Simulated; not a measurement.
Input file for the program:

Input:
```yaml
crystal:
  lattice:
    - [4.7660769904, 0.0, 0.0]
    - [-2.3830384952, 4.1275437501, 0.0]
    - [0.0, 0.0, 15.430114266]
  atoms:
    - { symbol: K, position: [0.0, 0.0, 0.0] }
    - { symbol: K, position: [0.0, 0.0, 0.5] }
    - { symbol: K, position: [0.3333333333, 0.6666666667, 0.75] }
    - { symbol: K, position: [0.6666666667, 0.3333333333, 0.25] }
kpoints:
  mp_grid: { grid: [10, 10, 3] }
  band_path:
    path:
      - [[0.0, 0.0, 0.0], [0.5, 0.0, 0.0], [0.3333333333, 0.3333333333, 0.0], [0.0, 0.0, 0.0], [0.0, 0.0, 0.5], [0.5, 0.0, 0.5], [0.3333333333, 0.3333333333, 0.5], [0.0, 0.0, 0.5]]  # Γ-M-K-Γ-A-L-H-A
      - [[0.5, 0.0, 0.5], [0.5, 0.0, 0.0]]  # L-M
      - [[0.3333333333, 0.3333333333, 0.5], [0.3333333333, 0.3333333333, 0.0]]  # H-K
    npoints: 12
hamiltonian:
  xc: r2scan
  dispersion: d4
  pseudopotentials: { kind: paw }
scf:
  n_extra_bands: 8
  convergence: { dr2_threshold: 0.0000000001 }
  occupations: { method: gaussian, width: 0.1 }
checkpoint: { write: metal.run }
output:
  forces: true
  stress: true
  eigenvalues: true
  cutoff_correction: 700 eV
  dos:
    e_range: [-15.0, 12.0]
    de: 0.05
    nscf_kmesh: { grid: [15, 15, 4] }
    projected: { site_lists: { cell: [K] } }
```

Output (shortened):

```
Pseudopotential: K, paw, valence charge 9
Functional definition: r2SCAN
Crystal: 4 atoms, lattice volume = 303.544 Å³
Basis set: ecut = 500 eV, 7671 PW (Γ), exchange–correlation on 144×144×480 points (64 copies of the dense FFT grid, shifted against one another)
Bands: 26, of which v1, the nominal top of the filled ones, is band 18 counted from 1 (17 counted from 0)
Symmetry: 24 space group operations
Space group: P63/mmc (ITA 194), of the structure as read, at distance tolerance 6.7e-5 Å
k-points: 28 of 300
SCF iter   1: F=—  HF=-6170.002011 eV  |F-HF|=—  |Δ(HF+E_count)|=         —  Δρ=2.18e-3  dr2=5.96e-3  dr2_τ=5.25e-4  ethr=1.77e-3  ⟨swp⟩=7.9  Hψ=3762  notcnv=0  defer=2
preconditioner: auto → Kerker (q_TF=auto, 1.912 Å⁻¹)
SCF iter   2: F=—  HF=-6170.001623 eV  |F-HF|=—  |Δ(HF+E_count)|=   3.88e-4  Δρ=1.14e-3  dr2=1.97e-3  dr2_τ=6.36e-5  ethr=1.66e-5  ⟨swp⟩=2.9  Hψ=1544  notcnv=0  defer=48
SCF iter   3: F=—  HF=-6170.003727 eV  |F-HF|=—  |Δ(HF+E_count)|=   2.10e-3  Δρ=1.90e-4  dr2=3.04e-4  dr2_τ=2.16e-6  ethr=5.46e-6  ⟨swp⟩=2.2  Hψ=1056  notcnv=0  defer=48
SCF iter   4: F=—  HF=-6170.003755 eV  |F-HF|=—  |Δ(HF+E_count)|=   2.83e-5  Δρ=5.86e-5  dr2=1.67e-5  dr2_τ=2.72e-7  ethr=8.45e-7  ⟨swp⟩=2.9  Hψ=1062  notcnv=0  defer=48
SCF iter   5: F=—  HF=-6170.003745 eV  |F-HF|=—  |Δ(HF+E_count)|=   1.02e-5  Δρ=2.22e-5  dr2=4.68e-6  dr2_τ=8.28e-8  ethr=4.64e-8  ⟨swp⟩=2.5  Hψ=1109  notcnv=0  defer=48
SCF iter   6: F=—  HF=-6170.003744 eV  |F-HF|=—  |Δ(HF+E_count)|=   6.73e-7  Δρ=7.83e-6  dr2=4.21e-7  dr2_τ=1.34e-8  ethr=1.30e-8  ⟨swp⟩=2.1  Hψ=1026  notcnv=0  defer=48
SCF iter   7: F=—  HF=-6170.003831 eV  |F-HF|=—  |Δ(HF+E_count)|=   8.72e-5  Δρ=1.65e-6  dr2=2.69e-8  dr2_τ=2.65e-10  ethr=1.17e-9  ⟨swp⟩=2.9  Hψ=1063  notcnv=0  defer=48
SCF iter   8: F=—  HF=-6170.003831 eV  |F-HF|=—  |Δ(HF+E_count)|=   3.51e-9  Δρ=3.37e-7  dr2=8.45e-10  dr2_τ=1.93e-11  ethr=7.48e-11  ⟨swp⟩=2.0  Hψ=1031  notcnv=0  defer=48
SCF iter   9: F=-6170.003831 eV  HF=-6170.003831 eV  |F-HF|=1.36e-11  |Δ(HF+E_count)|=  4.05e-10  Δρ=9.13e-8  dr2=7.40e-11  dr2_τ=7.47e-13  ethr=1.00e-12  ⟨swp⟩=10.8  Hψ=3539  notcnv=0
SCF 1 converged in 9 iterations: F = -6170.003831 eV  dr2 = 7.40e-11
NSCF: frozen V_eff on 111 k-points
NSCF: frozen V_eff on 81 k-points
SCF converged after 9 iterations
Free energy (F): -6170.003831 eV
Harris-Foulkes:  -6170.003831 eV  (|F-HF|=1.36e-11)
Internal energy: -6169.990630 eV  (E = F + TS)
E sigma→0 (E₀):  -6169.997230 eV
Entropy (-TS):   -0.013202 eV (-3.300 meV/atom)
Estimated correction to a cutoff of 700 eV: -0.002510 eV
Fermi energy:    1.668973 eV
--- Per-component energies (eV) ---
  E_band       = -602.604965
  E_kinetic    = 1008.715928
  E_local      = -3043.767759  (includes V_loc(G=0)·N_el)
  E_nonlocal   = 51.074336
  E_hartree    = 1086.696768
  E_xc         = -528.886729
  E_vxc        = -736.063066  (∫ρ·V_xc dr)
  E_paw        = -3151.585169  (= ΣΔE_a)
  E_vpaw       = -100.684857  (= ΣTr[D̂ρ^β])
  E_aug_tail   = -0.000009  (compensation charges beyond the density's cutoff)
  E_vtau       = 44.726945  (kinetic-family band-sum trace: ∫τ·v_τ [+ j·A + Jᵃ·Aᵃ] dr)
  E_ewald      = -1591.372183
  E_disp       = -0.081072  (pairwise vdW)
  E_core_change = -0.784740  (= ΣΔE_core)
  E_smearing   = -0.013202  (= −TS)
  E_closure    = 0.000000  (closes the sum)
  Σ components = -6170.003831   (vs F -6170.003831, Δ=0.00e0)
  [band-id]    e_kinetic+e_local+e_nonlocal+2·e_hartree+e_vxc+e_vpaw+e_augmentation_tail+e_vtau = -602.604947   (vs E_band -602.604965, Δ=1.83e-5)
--- Forces (eV/Å), atoms counted from 1 ---
  atom   1  K      0.00000000     0.00000000     0.00000000
  atom   2  K      0.00000000     0.00000000     0.00000000
  atom   3  K      0.00000000     0.00000000     0.00000000
  atom   4  K      0.00000000     0.00000000     0.00000000
  max |Σ_I F_I| component: 0.0 eV/Å
--- Stress (GPa, compression-positive) ---
       -0.001024       0.000000       0.000000
        0.000000      -0.001024       0.000000
        0.000000       0.000000       0.000874
  P = ⅓ Tr σ = -0.0004 GPa (-0.004 kbar)
--- Band table (eV; the first three rows and the last of 28) ---
  k-point 0: bands = ["-31.9099", "-31.9082", "-31.9080", "-31.9063", "-14.6487", "-14.6171", "-14.6166", "-14.5932", "-14.5932", "-14.5887", "-14.5887", "-14.5887", "-14.5887", "-14.5844", "-14.5842", "-14.5842", "-0.5776", "0.1772", "0.1775", "2.1655", …
  k-point 1: bands = ["-31.9096", "-31.9090", "-31.9072", "-31.9065", "-14.6445", "-14.6328", "-14.6007", "-14.5926", "-14.5926", "-14.5910", "-14.5910", "-14.5888", "-14.5865", "-14.5865", "-14.5848", "-14.5848", "-0.4915", "-0.2364", "0.7335", "1.4098", …
  k-point 2: bands = ["-31.9096", "-31.9080", "-31.9078", "-31.9062", "-14.6467", "-14.6177", "-14.6173", "-14.5975", "-14.5946", "-14.5920", "-14.5919", "-14.5898", "-14.5898", "-14.5887", "-14.5852", "-14.5849", "-0.4694", "0.2794", "0.2798", "2.2524", …
  k-point 27: bands = ["-31.9059", "-31.9058", "-31.9055", "-31.9054", "-14.6342", "-14.6330", "-14.6323", "-14.6278", "-14.6218", "-14.6205", "-14.6158", "-14.6134", "-14.6054", "-14.6012", "-14.5991", "-14.5973", "2.0983", "2.2934", "2.7939", "2.8760", …
```

Cost: around 90 core-seconds (rough) on shared cores.

Space group P6_3/mmc (dhcp (α-La type)). The workflow started from a Materials Project entry (that database holds measured and hypothetical structures alike); the Crystallography Open Database copy checked does not list it. It is not the phase usual at ambient conditions (space group No. 229). Symmetry was held in the r²SCAN+D4 relaxation; its stability against distortions is not shown here. The pairwise dispersion correction was not fitted to metals.

Potentials: the later of the program's two PAW sets.

The program is a plane-wave DFT code.
